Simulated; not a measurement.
Here is the system:

SnSe:
```cif
data_Se4Sn4
_chemical_formula_sum 'Se4 Sn4'
_space_group_name_H-M_alt 'F-43m'
_space_group_IT_number 216
_space_group_name_Hall 'F -4 2 3'
_cell_length_a 6.66464
_cell_length_b 6.66464
_cell_length_c 6.66464
_cell_angle_alpha 90.000
_cell_angle_beta 90.000
_cell_angle_gamma 90.000
loop_
_atom_site_label
_atom_site_type_symbol
_atom_site_symmetry_multiplicity
_atom_site_Wyckoff_symbol
_atom_site_fract_x
_atom_site_fract_y
_atom_site_fract_z
_atom_site_occupancy
Se1 Se 4 d 0.75000 0.75000 0.75000 1
Sn1 Sn 4 a 0.00000 0.00000 0.00000 1
```
(The calculation used a cell of 2 atoms; values per cell refer to that cell.)

This is the PBEsol-relaxed structure.

Problem. All from plane-wave PAW PBEsol, unless another level is named. Give the highest zone-centre frequency.

Solution. 118 cm^-1.

Problem. Give the bulk modulus (Birch–Murnaghan fit).

Solution. 31.9 GPa.

Problem. What about the elastic constants (relaxed ions, GPa)?

Solution. C11 = 29.3, C12 = 32.8, C44 = -13.1.

The start of the workflow was typed in or built on a structure type; neither database checked (COD, Materials Project) lists it. It is not the phase usual at ambient conditions (space group No. 62). The cell was relaxed with PBEsol under the symmetry of its start. At this level the phase is mechanically unstable. As this level gives no gap, shear constants depend on the k-mesh and smearing (Fermi–Dirac, 0.1 eV here). As this level gives no gap, phonon frequencies hold no LO–TO term and depend on the k-mesh and smearing (Fermi–Dirac, 0.1 eV here). Spin–orbit coupling is left out wherever it is not named.

Potentials: the earlier of the program's two PAW sets. The files were generated under PBE; for other functionals the program regenerates the frozen cores, and for LDA and PBEsol the local potential too.
